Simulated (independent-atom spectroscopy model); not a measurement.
## La₂Bi: electron backscattering and penetration

Material: La₂Bi, density 7.808 g/cm³ (from a DFT-relaxed cell). Monte Carlo simulation with 6000 electron tracks, free-atom Dirac elastic cross sections and the Joy-Luo stopping power; no straggling, secondaries or channelling.

Beam tilt 45° from the normal.

```tsv
beam (keV)	backscatter coefficient	mean exit energy / beam energy	depth holding 99 % of tracks (nm)	median deposition depth (nm)	radius holding 90 % of exits (nm)
7	0.53	0.77	250	62	130
10	0.53	0.78	410	110	230
20	0.55	0.79	1200	330	660
```

Run: 1.0 s of CPU time on 1 thread of Intel(R) Xeon(R) Processor @ 2.60GHz (shared host), peak memory 0.87 GiB.
